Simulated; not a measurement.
CdSiP2 (chalcopyrite)

```yaml
crystal:
  lattice:
    - [-2.86195, 2.86195, 5.29123]
    - [2.86195, -2.86195, 5.29123]
    - [2.86195, 2.86195, -5.29123]
  atoms:
    - { symbol: Cd, position: [0.75000, 0.25000, 0.50000] }
    - { symbol: Cd, position: [0.00000, 0.00000, 0.00000] }
    - { symbol: Si, position: [0.25000, 0.75000, 0.50000] }
    - { symbol: Si, position: [0.50000, 0.50000, 0.00000] }
    - { symbol: P, position: [0.17057, 0.12500, 0.54557] }
    - { symbol: P, position: [0.57943, 0.62500, 0.45443] }
    - { symbol: P, position: [0.37500, 0.82943, 0.95443] }
    - { symbol: P, position: [0.87500, 0.42057, 0.04557] }
```

The slice is a (1 0 -1) plane (indices of the conventional cell) through the point (0.375, 0.829, 0.954) (fractional), spanned by u = [101] and v = [121] in vectors of this cell: u (5.72 Å) and v (12.03 Å, at 90° to u). It covers one period; positions are fractions (u, v).

Method: PBE (plane waves to 420 eV, PAW, scalar-relativistic). k mesh 8×8×8. These are valence fields of a PAW run, semicore shells included where kept as valence: close to a nucleus they are smooth pseudo fields. CdSiP2 was relaxed with its symmetry unable to fall. Relaxed CdSiP2 has the space group of a phase filed in the COD or a table of measured cells, and wasn't matched to it further.

Problem. Predict the map of the density of the highest valence band (whole band, smooth part) on the slice.

Solution. 
| v \ u | 0.00 | 0.20 | 0.40 | 0.60 | 0.80 |
|---|---|---|---|---|---|
| 0.90 | 0.023 | 0.007 | 0.005 | 0.001 | 0.008 |
| 0.75 | 0.030 | 0.010 | 0.006 | 0.007 | 0.008 |
| 0.60 | 0.007 | 0.005 | 0.004 | 0.021 | 0.004 |
| 0.45 | 0.002 | 0.005 | 0.074 | 0.024 | 0.004 |
| 0.30 | 0.007 | 0.004 | 0.005 | 0.007 | 0.006 |
| 0.15 | 0.003 | 0.010 | 0.012 | 0.028 | 0.003 |
| 0.00 | 0.000 | 0.033 | 0.001 | 0.001 | 0.033 |

Values: density of the highest valence band (whole band, smooth part) in e/Å³.
